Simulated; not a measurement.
YSi₂Rh₃: what symmetry allows forces and stress to be

```
CELL_PARAMETERS angstrom
5.46105 0.00000 0.00000
-2.73052 4.72941 0.00000
0.00000 0.00000 3.65062
ATOMIC_POSITIONS crystal
Y 0.00000 0.00000 0.03092
Si 0.66667 0.33333 0.00590
Si 0.33333 0.66667 0.96957
Rh 0.97784 0.48440 0.49787
Rh 0.51560 0.49344 0.49787
Rh 0.50656 0.02216 0.49787
```

All numbers below come from an electronic-structure code, DFT PBEsol, scalar-relativistic, plane waves, PAW.

Cutoff 420 eV; k points 9×9×8 on the computed 6-atom cell (Γ-centred); Gaussian smearing, width 0.10 eV; no spin polarisation.

This distorted cell has space group P3, with 3 operations.

Problem. Without a calculation: in which directions can each atom feel a force?

Solution. A force must be left unchanged by every operation that keeps its atom in place, so it lies in the space that those operations leave fixed. Atoms that the group maps onto each other feel forces of one size.
```json
{"atom": "Y1", "site symmetry": "3..", "operations at the site": "3", "equivalent to atom": "1", "allowed force (Cartesian)": "along (0.00, 0.00, 1.00)"}
{"atom": "Si2", "site symmetry": "3..", "operations at the site": "3", "equivalent to atom": "2", "allowed force (Cartesian)": "along (0.00, 0.00, 1.00)"}
{"atom": "Si3", "site symmetry": "3..", "operations at the site": "3", "equivalent to atom": "3", "allowed force (Cartesian)": "along (0.00, 0.00, 1.00)"}
{"atom": "Rh4", "site symmetry": "1", "operations at the site": "1", "equivalent to atom": "4", "allowed force (Cartesian)": "any direction"}
{"atom": "Rh5", "site symmetry": "1", "operations at the site": "1", "equivalent to atom": "4", "allowed force (Cartesian)": "any direction"}
{"atom": "Rh6", "site symmetry": "1", "operations at the site": "1", "equivalent to atom": "4", "allowed force (Cartesian)": "any direction"}
```

That leaves 6 independent force components of 18, tied by 1 condition that the forces sum to zero, so 5 remain. A relaxation in this cell that keeps the symmetry moves the atoms in these directions alone.

Problem. And the stress tensor?

Solution. It must be invariant under the point group, which leaves 2 independent components: yz, xz, xy vanish; xx = yy.

Problem. Do the computed values obey this?

Solution. Yes. Forces (eV/Å):
```
Y1   0.000  0.000 -0.123
Si2  0.000  0.000 -0.976
Si3  0.000  0.000  1.211
Rh4  3.149  1.877 -0.037
Rh5 -3.200  1.789 -0.037
Rh6  0.051 -3.666 -0.037
```

Stress (GPa, compression positive, xx yy zz yz xz xy): 3.15 3.15 2.30 0.00 0.00 0.00. The program imposes the same operations on density, forces and stress, so this confirms the analysis and is no independent test of the calculation.

Timing: the PBEsol single point behind this (6 atoms in its input) took 68 s of wall time on one thread (processor not recorded). The program was a development build.
